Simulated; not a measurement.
A generated cell, not matched to a known phase here, of PdPt: Pmma (No. 51), oP4; a = 4.603 Å, b = 2.727 Å, c = 4.724 Å, α = 90.00°, β = 90.00°, γ = 90.00°; Pd 2e (0.750, 0.000, 0.164); Pt 2f (0.250, 0.500, 0.338). The numbers are results of PBEsol (plane waves to 420 eV, PAW, scalar-relativistic), not measurements. Element references, the lowest calculated here: Pd (Fm-3m), Pt (Fm-3m).

**Question.** Estimate the formation energy of this Pmma form of PdPt from the elements that PBEsol returns for this input.

**Answer.** 0.02 eV/atom.

**Question.** How does this cell stand against the other phases calculated?

**Answer.** It lies 0.02 eV/atom above their hull: PdPt → Pd + Pt (Pt Fm-3m, Pd Fm-3m) releases that much. A lower structure of this composition may exist.

This is the hull of the energies calculated here, no anion corrections; phases that were not calculated are missing from it. Values are rounded to 0.01 eV/atom. Not shown to be the ambient phase of their composition (a lower form may be missing, and a cell relaxed within its start's symmetry can be a saddle point): PdPt (Pmma). Spin-orbit coupling is missing from these energies, which matters for elements this heavy. The compounds carry no spin polarisation.
